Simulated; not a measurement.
**Two-dimensional strain map in NbC**

The calculation used an electronic-structure code, DFT PBEsol, scalar-relativistic, plane waves, PAW. Cutoff 420 eV, Γ-centred 18×18×18 k-points, Gaussian smearing of 0.15 eV. No spin polarisation. Energies are free energies at this smearing, counted from the undisturbed cell; pressure is positive in compression.

Reference structure (as given, not relaxed at this level; it stands at 11.6 GPa):

```
Nb C
1.0
     0.00000    2.20000    2.20000
     2.20000    0.00000    2.20000
     2.20000    2.20000    0.00000
Nb C
1 1
Direct
  0.00000 0.00000 0.00000
  0.50000 0.50000 0.50000
```

The cell is strained by p along both x and y and by q along z, fractional coordinates fixed. Points are written (p, q).

Energy above the undisturbed cell in meV/atom (a dash: not computed):

```csv
p \ q,-0.080,-0.040,0.000,0.080
-0.080,1075.5,796.4,656.6,622.8
0.000,291.9,–,0.0,70.6
0.080,357.4,–,186.4,355.8
```

Pressure in GPa:

| p \ q | -0.080 | -0.040 | 0.000 | 0.080 |
| --- | --- | --- | --- | --- |
| -0.080 | 162.9 | 129.0 | 104.0 | 72.4 |
| 0.000 | 53.7 | – | 11.6 | -9.1 |
| 0.080 | 5.1 | – | -26.7 | -41.4 |

Run times: 10 of the runs behind this (PBEsol single point; inputs of 2 atoms) took 3.2 to 11 s of wall time each (median 9.8 s), on one thread (processor not recorded). The program was a development build.
